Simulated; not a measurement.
GdIr3:
```xyz
4
Lattice="4.0497 0.0000 0.0000 0.0000 4.0497 0.0000 0.0000 0.0000 4.0497" Properties=species:S:1:pos:R:3 pbc="T T T"
Gd     0.0000     0.0000     0.0000
Ir     0.0000     2.0249     2.0249
Ir     2.0249     0.0000     2.0249
Ir     2.0249     2.0249     0.0000
```
The run started spin-polarised and ended ferromagnetic, with a final moment of -6.89 μB per cell, so ↓ is the majority spin.

Relaxed with r²SCAN. Special points in fractions of this cell's reciprocal vectors: Γ (0.000, 0.000, 0.000); X (0.000, 0.500, 0.000); M (0.500, 0.500, 0.000); R (0.500, 0.500, 0.500).

Task: List the band energies nearest the Fermi level at these points for plane-wave PAW r²SCAN.

Result: In eV from the Fermi level; about four levels below and three above (degenerate sets whole), none deeper than 8.9 eV; points with the same levels are listed once.

```tsv
k	below	above
Γ ↑	-1.93 -1.93 -1.93 -0.07 -0.07	1.19 1.80 1.80 1.80
X ↑	-1.58 -1.32 -1.00 -1.00	0.18 1.80 3.40 3.40
M ↑	-1.51 -1.51 -0.98 -0.53 -0.40	3.17 3.17 3.81 3.81
R ↑	-2.06 -2.06 -2.06 -1.35 -1.35 -0.16	1.29 1.29 1.29
Γ ↓	-3.31 -3.31 -3.31 -3.31 -3.30 -3.30 -3.30 -1.96 -1.96 -1.96	0.03 0.03 1.29
X ↓	-1.49 -0.83 -0.73 -0.73	0.36 1.84 2.81 2.81
M ↓	-1.25 -1.25 -0.86 -0.50 -0.41	3.33 3.33 3.93 3.93
R ↓	-2.04 -2.04 -2.04 -1.40 -1.40	0.08 1.34 1.34 1.34
```

Space group Pm-3m (Cu3Au type). The workflow started from a Materials Project entry (that database holds measured and hypothetical structures alike); the Crystallography Open Database copy checked does not list it. With Gd and Ir taken as one species the cell has the higher symmetry Fm-3m, so it may be an ordered model of a mixed-site phase. Whether it is the stable phase at ambient conditions was not checked. The r²SCAN relaxation kept the symmetry of its start; its stability against distortions is not shown here. The levels are for the ferromagnetic state (all Gd moments parallel). Among the collinear orders compared on coarse meshes, an antiferromagnetic one in a doubled cell, q = (1 1 1)/2, came out slightly lower in energy, so this is probably not the magnetic ground state at this level. Caveat: open 4f shells can settle in a state that is not the lowest. Other orbital occupations within this spin state were not tried. No Hubbard U is applied. Spin–orbit coupling is left out wherever it is not named.

Potentials: the later of the program's two PAW sets.
